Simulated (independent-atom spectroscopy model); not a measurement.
**Ca₃InP₃: ion backscattering**

Material: Ca₃InP₃, density 3.216 g/cm³ (from a DFT-relaxed cell). Simulated ion backscattering from a thin film (Rutherford cross sections with L'Ecuyer screening, mean atomic weights, no energy loss or resonances); ideal resolution, and atoms about as light as the ion give no peak.

Input settings:

```yaml
task: "rbs"
elements: ["Ca", "In", "P"]
counts: [3, 1, 3]
density: 3.216   # g/cm^3
ion: "H"
ion_energy: 0.1   # MeV
scattering_angle: 120   # deg
```

Conditions: 0.1 MeV ¹H ions, scattering angle 120°.

| energy (keV) | assignment | relative intensity | kinematic factor | cross section (b/sr) |
| --- | --- | --- | --- | --- |
| 90.7 | P | 30.2 | 0.9070 | 50.8 |
| 92.7 | Ca | 53.3 | 0.9274 | 89.6 |
| 97.4 | In | 100.0 | 0.9740 | 504 |
